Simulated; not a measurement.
This cell of SnTe (rock salt) is off equilibrium:

```yaml
crystal:
  lattice:
    - [0.00000, 3.20443, 3.20443]
    - [3.20443, 0.00000, 3.20443]
    - [3.20443, 3.20443, 0.00000]
  atoms:
    - { symbol: Te, position: [0.07989, 0.07989, 0.92011] }
    - { symbol: Sn, position: [0.50000, 0.50000, 0.50000] }
```

The numbers are results of PBE (plane waves to 420 eV, PAW, scalar-relativistic), not measurements. k mesh 7×7×7 (Γ-centred), Fermi-Dirac smearing 0.05 eV. Energies are smeared free energies. Compression counts positive. SnTe was relaxed with its symmetry unable to fall. Spin-orbit coupling is left out, though Te is heavy.

Q: Predict the force on every atom, in eV/Å.

A: 
```json
[
 {"atom": "Te1", "Fx": "0.000", "Fy": "0.000", "Fz": "-1.603"},
 {"atom": "Sn2", "Fx": "0.000", "Fy": "0.000", "Fz": "1.603"}
]
```

Q: What is the stress tensor (GPa)?

A: 
```
    0.5      0.0      0.0
    0.0      0.5      0.0
    0.0      0.0      9.9
```
The pressure, a third of the trace, is 3.6 GPa.

Q: In it atom 1 sits (0.000, 0.000, 0.512) Å away from its relaxed site. What is its energy relative to the relaxed cell?

A: 209.4 meV/cell.

(A displaced cell: forces are minus the slopes of the energy, force constants its curvatures, and phonons follow from these.)
